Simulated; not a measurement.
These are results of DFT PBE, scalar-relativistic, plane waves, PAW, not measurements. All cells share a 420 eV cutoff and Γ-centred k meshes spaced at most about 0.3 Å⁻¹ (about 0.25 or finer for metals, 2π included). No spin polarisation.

Temperature and zero-point effects are left out.

Compare these two cells of CuPd₂F, each relaxed at this level.

1.

```yaml
crystal:
  lattice:
    - [-2.42557, 2.42557, 2.64726]
    - [2.42557, -2.42557, 2.64726]
    - [2.42557, 2.42557, -2.64726]
  atoms:
    - { symbol: Cu, position: [0.00000, 0.00000, 0.00000] }
    - { symbol: Pd, position: [0.50000, 0.00000, 0.50000] }
    - { symbol: Pd, position: [0.00000, 0.50000, 0.50000] }
    - { symbol: F, position: [0.50000, 0.50000, 0.00000] }
```

2.

```yaml
crystal:
  lattice:
    - [4.60365, 0.00000, 0.00000]
    - [-2.30182, 3.98688, 0.00000]
    - [0.00000, 0.00000, 3.68640]
  atoms:
    - { symbol: Cu, position: [0.00000, 0.00000, 0.50000] }
    - { symbol: Pd, position: [0.33333, 0.66667, 0.00000] }
    - { symbol: Pd, position: [0.66667, 0.33333, 0.00000] }
    - { symbol: F, position: [0.00000, 0.00000, 0.00000] }
```

Task: Which form is favoured at zero pressure, and by what margin per atom?

Result: Cell 1 is lower, by 80 meV/atom. Cell 1 has space group I4/mmm (No. 139), 15.6 Å³/atom and no gap on its mesh; cell 2 has space group P6/mmm (No. 191), 16.9 Å³/atom and no gap. Counting Cu or Pd atoms around F (for each partner element, those within 1.25 times its shortest distance or 1.15 times the sum of covalent radii, where it is the nearest in units of that sum or under 1.3; the shortest distance is added where it exceeds 1.18 times the sum of covalent radii), cell 1 has F 4 from 2.4 Å and cell 2 has F 2. The denser one is the lower, and pressure would at first widen the difference. Even the lower one lies +0.17 eV/atom against the reference forms of the elements (uncorrected), so neither is stable at this level. In cell 1, Cu is surrounded by 4 Pd at 2.43 Å and 2 F at 2.65 Å; around Pd lie 2 Cu at 2.43 Å, 2 F at 2.43 Å and 2 Pd at 2.65 Å; F has 4 Pd at 2.43 Å and 2 Cu at 2.65 Å. In cell 2, around Cu lie 2 F at 1.84 Å, 12 Pd at 3.23 Å and 2 Cu at 3.69 Å; Pd is surrounded by 3 Pd at 2.66 Å and 3 F at 2.66 Å; around F lie 2 Cu at 1.84 Å and 6 Pd at 2.66 Å. Both come from invented guesses.

No Hubbard U is applied to the 3d shell of Cu. Cells relaxed within their symmetry can be saddle points.
